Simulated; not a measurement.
**Profile along the Nb–O line in NaNbO3 (cubic perovskite)**

NaNbO3 (cubic perovskite)

Space group Pm-3m (No. 221); a = b = c = 3.915 Å, α = β = γ = 90.00°

```tsv
atom	site	symmetry	x	y	z
Na	1a	m-3m	0.0000	0.0000	0.0000
Nb	1b	m-3m	0.5000	0.5000	0.5000
O	3c	4/mm.m	0.0000	0.5000	0.5000
```

Fields along a shortest Nb–O line of a {100} plane (1.96 Å), from Nb to O, interpolated on the slice's grid (step about 0.2 Å). Method: LDA (plane waves to 420 eV, PAW, scalar-relativistic). k mesh 9×9×9. These are valence fields of a PAW run, semicore shells included where kept as valence: close to a nucleus they are smooth pseudo fields. NaNbO3 is run without spin polarisation. NaNbO3 was relaxed with its symmetry unable to fall. This is a high-temperature form of NaNbO3.

```json
[
 {"distance from Nb (Å)": "0.00", "valence electron density (e/Å³)": "4.27", "electron localisation function": "x"},
 {"distance from Nb (Å)": "0.20", "valence electron density (e/Å³)": "4.93", "electron localisation function": "x"},
 {"distance from Nb (Å)": "0.39", "valence electron density (e/Å³)": "5.16", "electron localisation function": "x"},
 {"distance from Nb (Å)": "0.59", "valence electron density (e/Å³)": "3.57", "electron localisation function": "0.78"},
 {"distance from Nb (Å)": "0.78", "valence electron density (e/Å³)": "1.74", "electron localisation function": "0.53"},
 {"distance from Nb (Å)": "0.98", "valence electron density (e/Å³)": "0.95", "electron localisation function": "0.24"},
 {"distance from Nb (Å)": "1.18", "valence electron density (e/Å³)": "1.13", "electron localisation function": "0.53"},
 {"distance from Nb (Å)": "1.37", "valence electron density (e/Å³)": "2.29", "electron localisation function": "0.81"},
 {"distance from Nb (Å)": "1.57", "valence electron density (e/Å³)": "4.74", "electron localisation function": "x"},
 {"distance from Nb (Å)": "1.76", "valence electron density (e/Å³)": "6.99", "electron localisation function": "x"},
 {"distance from Nb (Å)": "1.96", "valence electron density (e/Å³)": "7.70", "electron localisation function": "x"}
]
```

x: too close to a nucleus for the ELF to mean much.

Density on the Nb–O line (1.96 Å) at its density minimum, 1.0 Å from Nb: 0.92 e/Å³. ELF at that point: 0.3.
